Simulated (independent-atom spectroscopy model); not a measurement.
Calculated: angle-resolved photoelectron peak ratio of a uniform film on a substrate, with effective attenuation lengths from TPP-2M inelastic mean free paths (nominal band gaps) corrected for elastic scattering by the single-scattering albedo, Dirac-Hartree-Slater cross sections, magic-angle geometry in the dipole approximation. Angles are from the surface normal. Film SiO₂ (2.14 g/cm³) on SrTiO₃ (5.12 g/cm³), photon energy 1486.7 eV, peaks Si 2s (film) and Ti 2p3/2 (substrate).

Attenuation lengths: 3.48 nm for the film peak in the film, 2.80 nm for the substrate peak in the film and 1.69 nm in the substrate.

Task: The model is R = R∞·[1 − exp(−d/(L_f cos θ))]/exp(−d/(L_s cos θ)), with L_f and L_s the lengths of the film and substrate peaks in the film, and R∞ = 0.4938 the ratio of the two bulk signals. How thick is the film?

| emission angle (°) | film/substrate ratio |
| --- | --- |
| 0 | 0.0703 |
| 10 | 0.0715 |
| 20 | 0.0752 |
| 30 | 0.0824 |
| 40 | 0.0945 |
| 45 | 0.103 |
| 50 | 0.115 |
| 55 | 0.132 |

Result: d = 0.45 nm. At normal emission 1 − exp(−d/L_f) = 0.121 and exp(−d/L_s) = 0.851, which gives R ≈ 0.0703.
